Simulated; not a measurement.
ScN4Si2:
```yaml
crystal:
  lattice:
    - [2.98681, 0.00000, 0.00000]
    - [-1.49341, 2.58666, 0.00000]
    - [0.00000, 0.00000, 40.00000]
  atoms:
    - { symbol: N, position: [0.33333, 0.66667, 0.41171] }
    - { symbol: Si, position: [0.66667, 0.33333, 0.42409] }
    - { symbol: N, position: [0.66667, 0.33333, 0.46801] }
    - { symbol: Sc, position: [0.00000, 0.00000, 0.50000] }
    - { symbol: N, position: [0.33333, 0.66667, 0.53199] }
    - { symbol: Si, position: [0.33333, 0.66667, 0.57591] }
    - { symbol: N, position: [0.66667, 0.33333, 0.58829] }
```
Free-standing layer in the xy plane with vacuum along z and no interaction between images.

Relaxed with PBE.

Task: Tabulate the total density of states from PBE in a plane-wave PAW code.

Result: States/eV per cell of 7 atoms, means over 0.25 eV bins, energy of the bin centre from the Fermi level.

```tsv
E (eV)	total
-7.85	1.31
-7.60	1.92
-7.35	2.57
-7.10	2.01
-6.85	1.09
-6.60	0.89
-6.35	0.82
-6.10	1.07
-5.85	1.13
-5.60	1.67
-5.35	2.02
-5.10	0.99
-4.85	1.12
-4.60	1.36
-4.35	4.68
-4.10	2.58
-3.85	4.75
-3.60	5.05
-3.35	5.25
-3.10	3.29
-2.85	6.66
-2.60	2.83
-2.35	2.30
-2.10	1.26
-1.85	1.37
-1.60	2.09
-1.35	1.00
-1.10	4.93
-0.85	10.16
-0.60	3.13
-0.35	7.95
-0.10	2.92
0.15	2.15
0.40	0.90
0.65	0.65
0.90	0.11
1.15	0.00
1.40	0.00
1.65	0.00
1.90	0.00
2.15	0.00
2.40	0.05
2.65	0.62
2.90	0.69
3.15	0.77
3.40	0.86
3.65	0.98
3.90	1.44
4.15	1.60
4.40	1.45
4.65	2.58
```

Space group P-3m1 (MA2Z4 (octahedral core, outer Z over the far inner Z)-type). The layer was typed in or built on a layer type; whether it exists free-standing was not checked. The PBE relaxation kept the symmetry of its start; its stability against distortions is not shown here. The workflow began spin-polarised and lost its moments. The cell computed holds one formula unit, so no antiferromagnetic order between neighbouring cells was within reach.

Potentials: the earlier of the program's two PAW sets.
